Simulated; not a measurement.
Question: AlCr$_{2}$C in space group P6_3/mmc (No. 194; Al on 2d, Cr on 4f, C on 2a) is relaxed with PBE in a plane-wave PAW code. What lattice parameters of the conventional cell result?

Answer: a = 2.840 Å, c = 12.705 Å.

Question: Give the free coordinates with the occupied sites.

Answer: In one choice of origin and axes:

| atom | site | symmetry | x | y | z |
|---|---|---|---|---|---|
| Al | 2d | -6m2 | 0.6667 | 0.3333 | 0.2500 |
| Cr | 4f | 3m. | 0.3333 | 0.6667 | 0.0843 |
| C | 2a | -3m. | 0.0000 | 0.0000 | 0.0000 |

Question: Is it a metal or does it have a gap at this level?

Answer: No gap at this level.

The cell was relaxed with PBE under the symmetry of its start. No spin polarisation was allowed.

Potentials: the earlier of the program's two PAW sets.
